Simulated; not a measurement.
GaN (rock salt, Fm-3m) at seven volumes, DFT-HSE06 with PAW potentials, scaled uniformly. One row is withheld.

| V (Å³/atom) | P (GPa) |
|---|---|
| 8.482 | ? |
| 8.762 | 17.74 |
| 9.042 | 8.13 |
| 9.321 | -0.03 |
| 9.601 | -6.96 |
| 9.881 | -12.85 |
| 10.160 | -17.84 |

Problem. Fit the shown pressures and predict the withheld one.

Solution. P = (3/2)B₀(x^(7/2) − x^(5/2))[1 + (3/4)(B′ − 4)(x − 1)] with x = (V₀/V)^(2/3). Least squares on the six rows gives V₀ = 9.320 Å³/atom, B₀ = 250 GPa, B′ = 4.45. At V = 8.482, x = 1.0648 and P = 29.07 GPa. The run itself gave 29.04 GPa.

This is a known high-pressure phase of the composition, relaxed here at zero pressure and then scaled to the volumes above, all without thermal motion. The HSE06 relaxation kept the symmetry of its start; whether a distortion lowers the energy is not shown.

Potentials: the later of the program's two PAW sets.
